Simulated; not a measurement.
Input file:

```yaml
crystal:
  lattice:
    - [3.1407579, 0.0, 0.0]
    - [0.0, 3.1407579, 0.0]
    - [0.0, 0.0, 3.1407579]
  atoms:
    - { symbol: Sc, position: [0.5, 0.5, 0.5] }
    - { symbol: Ir, position: [0.0, 0.0, 0.0] }
basis:
  ecutwfc: 420
kpoints:
  mp_grid: { grid: [14, 14, 14] }
hamiltonian:
  xc: pbesol
scf:
  occupations: { method: gaussian, width: 0.1 }
output:
  forces: true
  stress: true
  eigenvalues: true
```

It can be run as
```bash
dft run input.yaml --threads 1 --pin off --backend cpu --events-out ev --progress --plain --runs-dir out  # memory cap (--max-ram) not shown
```

Theory: DFT PBEsol, scalar-relativistic, plane waves, PAW.

From the run's log, abridged:

```
Pseudopotentials: kind: paw
Pseudopotential: Sc, paw, valence charge 11, recommended cutoff 420 eV (normal)
Pseudopotential: Ir, paw, valence charge 17, recommended cutoff 420 eV (normal)
Functional definition: PBEsol
Crystal: 2 atoms, lattice volume = 30.982 Å³
Basis set: ecut = 420 eV, 619 PW (Γ), exchange–correlation on 48×48×48 points (8 copies of the dense FFT grid, shifted against one another)
Bands: 18, of which v1, the nominal top of the filled ones, is band 14 counted from 1 (13 counted from 0)
Symmetry: 48 space group operations
Space group: Pm-3m (ITA 221), of the structure as read, at distance tolerance 3.1e-5 Å
k-points: 120 of 2744
Initial density: superposition of atomic densities (neutral atoms: chi_scale 0, normalization atom), corrected by the library's trained network
Initial wavefunctions: pseudopotential atomic-orbital guess
Functional: x = pbesol(κ = 0.804, μ = 0.12345679), c = pbesol(β = 0.046)
SCF iter   1: F=—  HF=-13912.382516 eV  |F-HF|=—  |Δ(HF+E_count)|=         —  Δρ=1.15e-2  dr2=6.71e-2  ethr=1.77e-3  ⟨swp⟩=3.8  Hψ=8568  notcnv=0
SCF iter   2: F=—  HF=-13912.377383 eV  |F-HF|=—  |Δ(HF+E_count)|=   5.13e-3  Δρ=7.75e-3  dr2=3.42e-2  ethr=2.40e-4  ⟨swp⟩=1.0  Hψ=3120  notcnv=0
SCF iter   3: F=—  HF=-13912.372470 eV  |F-HF|=—  |Δ(HF+E_count)|=   4.91e-3  Δρ=1.26e-3  dr2=6.18e-4  ethr=1.22e-4  ⟨swp⟩=1.9  Hψ=2302  notcnv=0
SCF iter   4: F=—  HF=-13912.372371 eV  |F-HF|=—  |Δ(HF+E_count)|=   9.89e-5  Δρ=2.38e-4  dr2=6.92e-6  ethr=2.21e-6  ⟨swp⟩=2.2  Hψ=2910  notcnv=0
SCF iter   5: F=—  HF=-13912.372383 eV  |F-HF|=—  |Δ(HF+E_count)|=   1.16e-5  Δρ=1.17e-5  dr2=2.22e-8  ethr=2.47e-8  ⟨swp⟩=2.1  Hψ=3232  notcnv=0
SCF iter   6: F=-13912.372383 eV  HF=-13912.372383 eV  |F-HF|=3.82e-11  |Δ(HF+E_count)|=   2.68e-9  Δρ=1.89e-6  dr2=2.23e-10  ethr=7.94e-11  ⟨swp⟩=1.6  Hψ=6659  notcnv=0
SCF 1 converged in 6 iterations: F = -13912.372383 eV  dr2 = 2.23e-10
SCF converged after 6 iterations
Free energy (F): -13912.372383 eV
Harris-Foulkes:  -13912.372383 eV  (|F-HF|=3.82e-11)
Internal energy: -13912.368428 eV  (E = F + TS)
E sigma→0 (E₀):  -13912.370405 eV
Entropy (-TS):   -0.003954 eV (-1.977 meV/atom)
Fermi energy:    19.429642 eV
--- Per-component energies (eV) ---
  E_band       = -240.808356
  E_kinetic    = 890.170128
  E_local      = -1922.057463  (includes V_loc(G=0)·N_el)
  E_nonlocal   = 160.130865
  E_hartree    = 706.876974
  E_xc         = -372.473955
  E_vxc        = -431.776995  (∫ρ·V_xc dr)
  E_paw        = -10021.156564  (= ΣΔE_a)
  E_vpaw       = -351.028756  (= ΣTr[D̂ρ^β])
  E_aug_tail   = 0.000073  (compensation charges beyond the density's cutoff)
  E_ewald      = -3354.252796
  E_core_change = 0.394310  (= ΣΔE_core)
  E_smearing   = -0.003954  (= −TS)
--- Forces (eV/Å), atoms counted from 1 ---
  atom   1  Sc     0.00000000     0.00000000     0.00000000
  atom   2  Ir     0.00000000     0.00000000     0.00000000
--- Stress (GPa, compression-positive) ---
        9.207773       0.000000       0.000000
        0.000000       9.207773       0.000000
        0.000000       0.000000       9.207773
  P = ⅓ Tr σ = 9.2078 GPa (92.078 kbar)
--- Band table (eV; the first three rows and the last of 120) ---
  k-point 0: bands = ["-72.8416", "-29.6850", "-29.6850", "-29.6850", "-29.4384", "-8.0580", "-8.0580", "-8.0580", "11.0579", "13.9426", "13.9426", "17.3652", "17.3652", "17.3652", "21.7282", "21.7282", "24.0311", "24.0311"]
  k-point 1: bands = ["-72.8414", "-29.7052", "-29.6846", "-29.6846", "-29.4203", "-8.0785", "-8.0576", "-8.0576", "11.1672", "13.9868", "14.0230", "17.3396", "17.3396", "17.3925", "21.6185", "21.7612", "23.7457", "23.7457"]
  k-point 2: bands = ["-72.8411", "-29.7519", "-29.6834", "-29.6834", "-29.3796", "-8.1354", "-8.0563", "-8.0563", "11.4855", "14.1157", "14.2550", "17.2699", "17.2699", "17.4711", "21.3099", "21.8353", "23.1256", "23.1256"]
  k-point 119: bands = ["-72.8337", "-29.7563", "-29.7563", "-29.7563", "-29.3301", "-8.3611", "-8.3611", "-8.3611", "15.4775", "15.4775", "15.4775", "18.1241", "18.1241", "18.1241", "19.1855", "19.1855", "24.0841", "24.0841"]
```

Self-consistency was reached.

Spin–orbit coupling is left out, which can shift energies with elements as heavy as these.

Run time: the PBEsol single point behind this (2 atoms in its input) took 2.8 s of wall time on one thread (processor not recorded). The program was a development build.
